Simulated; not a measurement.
The start is a relaxed FeNi cell, doubled along one cell vector, shaken by Gaussian noise of σ = 0.08 Å a coordinate. The cell and all atomic positions are relaxed at zero pressure with PBEsol (plane waves to 420 eV, PAW, scalar-relativistic). The first steps use a coarse 12×12×6 k-mesh.

Input geometry:
```
CELL_PARAMETERS angstrom
      0.00000     2.33055     2.33055
      2.33055     0.00000     2.33055
      4.66111     4.66111     0.00000
ATOMIC_POSITIONS crystal
  Ni 0.99208 0.02637 0.99514
  Ni 0.00226 0.97951 0.50805
  Fe 0.48023 0.50435 0.23790
  Fe 0.55876 0.55179 0.72400
```
Spin-polarised start, with parallel moments on Fe.

- Initial pressure = +3.5 GPa (positive: the cell is compressed)
- Largest initial force = 2.91 eV/Å, on Fe4 (atoms numbered as listed)
- Volume change = -15.0 %, from 12.66 to 10.76 Å³/atom
- Relative to the parent = It does not go back: it reaches P4/mmm (No. 123), AFLOW prototype AB_tP2_123_a_d (L1_0, as in CuAu), 0.73 eV/atom below the parent
- Band gap at the end = zero (metallic)
- Optimiser moves = 32

It ends as:

```cif
data_FeNi
_chemical_formula_sum 'Ni1 Fe1'
_space_group_name_H-M_alt 'P4/mmm'
_space_group_IT_number 123
_space_group_name_Hall '-P 4 2'
_cell_length_a 2.46743
_cell_length_b 2.46743
_cell_length_c 3.53399
_cell_angle_alpha 90.000
_cell_angle_beta 90.000
_cell_angle_gamma 90.000
loop_
_atom_site_label
_atom_site_type_symbol
_atom_site_symmetry_multiplicity
_atom_site_Wyckoff_symbol
_atom_site_fract_x
_atom_site_fract_y
_atom_site_fract_z
_atom_site_occupancy
Ni1 Ni 1 d 0.50000 0.50000 0.50000 1
Fe1 Fe 1 a 0.00000 0.00000 0.00000 1
```

Final values are on a 19×19×13 k-mesh of the relaxed cell. Spin state reached: ferromagnetic (net 1.57 μB/atom), from parallel starting moments; other spin orders were not run from this start.

Of the parent cell (Fm-3m (No. 225)): it is a generated cell of FeNi: the first start was made by placing the elements on the sites of a structure type, and the end was not matched to a known phase here, so it may be hypothetical.

The first start was generated by placing the elements on the sites of a structure type. A measured structure of FeNi has the same space group, P4/mmm (No. 123); the sites were not compared with it.
